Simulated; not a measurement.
Settings and field gradients in Be12Fe

Cell: a computed structure from the Materials Project (it need not be an observed phase), atoms as given.

```cif
data_structure
_symmetry_space_group_name_H-M 'P 1'
_symmetry_Int_Tables_number 1
_cell_length_a 5.4732
_cell_length_b 5.4732
_cell_length_c 5.4732
_cell_angle_alpha 98.161
_cell_angle_beta 98.161
_cell_angle_gamma 135.734
_cell_volume 106.00
loop_
_atom_site_label
_atom_site_type_symbol
_atom_site_fract_x
_atom_site_fract_y
_atom_site_fract_z
_atom_site_occupancy
Be1 Be 0.00000 0.00000 0.50000 1
Be2 Be 0.50000 0.50000 0.50000 1
Be3 Be 0.00000 0.50000 0.00000 1
Be4 Be 0.50000 0.00000 0.00000 1
Be5 Be 0.34667 0.00000 0.34667 1
Be6 Be 0.65333 0.00000 0.65333 1
Be7 Be 0.00000 0.65333 0.65333 1
Be8 Be 0.00000 0.34667 0.34667 1
Be9 Be 0.28647 0.50000 0.78647 1
Be10 Be 0.71353 0.50000 0.21353 1
Be11 Be 0.50000 0.71353 0.21353 1
Be12 Be 0.50000 0.28647 0.78647 1
Fe13 Fe 0.00000 0.00000 0.00000 1
```

Atom numbers follow the list; atoms alike are taken as one site, whose name carries the number of the first.

Reference run. Level of theory: DFT, PBE, plane waves and PAW, scalar-relativistic, collinear spin, 420 eV cutoff, Γ-centred 9×9×9 k-points, Fermi–Dirac smearing 0.05 eV. Start moments as typed (μB): 3 on each Fe, none on the rest.

It gives V_zz (10²¹ V/m²) Fe -1.84 (η 0.00), Be1 -0.24 (η 0.61), among others. Each of these runs changes the input as listed (caps on SCF iterations aside):

A. scf.occupations.method: fermi_dirac → gaussian; scf.occupations.width: 0.05 → 0.15; basis.xc_grid: not typed → 4; scf.occupations.width: 0.15 → not typed; scf.occupations.method: gaussian → tetrahedron_uncorrected
B. kpoints.mp_grid.grid: [9, 9, 9] → [6, 6, 6]; scf.algorithm: not typed → density_mixing

Question: How does each run end, and how far do the gradients move?

Answer: 

```
run   Fe V_zz (η)  Be1 V_zz (η)  largest change of a gradient tensor, all atoms                                                                        note
  A  -2.26 (0.00)  -0.24 (0.57)                                            0.42                                     converged; absolute moment 0.0 → 0.5 μB
  B  -2.20 (0.00)  -0.24 (0.67)                                            0.37  converged; mesh coarser than the reference's; absolute moment 0.0 → 0.6 μB
```

Several of them move the gradients by like amounts.

Run A changes scf.occupations, basis.xc_grid together, so the table can't tell their shares apart.

On the reference run: The largest force is 0.3 eV/Å, so the atoms aren't at the calculated equilibrium and relaxing them would move these values. With no gap above 0.1 eV, as in a metal, the gradients can converge slowly in k. With these PAW files V_zz is typically within 2 to 3 % of all-electron values, but misses above 10 % occur on Fe. The start moments die out, and the run ends without spin.

Cost: 3 timed runs behind this (inputs of 13 atoms) took 30 s to 1.9 min of wall time each, on one thread of Arm Neoverse V1. Launch command: `dft run input.yaml --threads 1 --pin off --max-ram 2560MiB --backend cpu --events-out ev --progress --plain --runs-dir out`. The hosts were shared, and the program was a development build.
